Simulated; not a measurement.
MgSe (zinc blende, F-43m), the unnamed program at the PBE level (PAW), all energies at zero smearing, with the estimated change up to a 700 eV cutoff added, with one set of potentials and settings (totals compare only within such a set). Cell of 2 atoms (1 Mg, 1 Se): -7395.393 eV.

```csv
element,reference phase,E (eV/atom)
Mg,"P6_3/mmc, 2 atoms in the cell",-1923.8026
Se,"P3_121, 3 atoms in the cell",-5469.0798
```

Formation energy per atom, worked out: (-7395.393 − 1×(-1923.8026) − 1×(-5469.0798))/2 = -1.255 eV/atom (-121 kJ per mol of atoms), at 0 K, without zero-point energy or fitted corrections.

The workflow started from a Materials Project entry (that database holds measured and hypothetical structures alike); the Crystallography Open Database copy checked does not list it. COD files the formula under space group No. 225, so this cell is another polymorph or a model. Whether it is the stable phase at ambient conditions was not checked. The cell was relaxed with PBE under the symmetry of its start; its stability against distortions is not shown here. The references are the lowest solids computed at this level, not always the standard phases.

Potentials: the later of the program's two PAW sets.
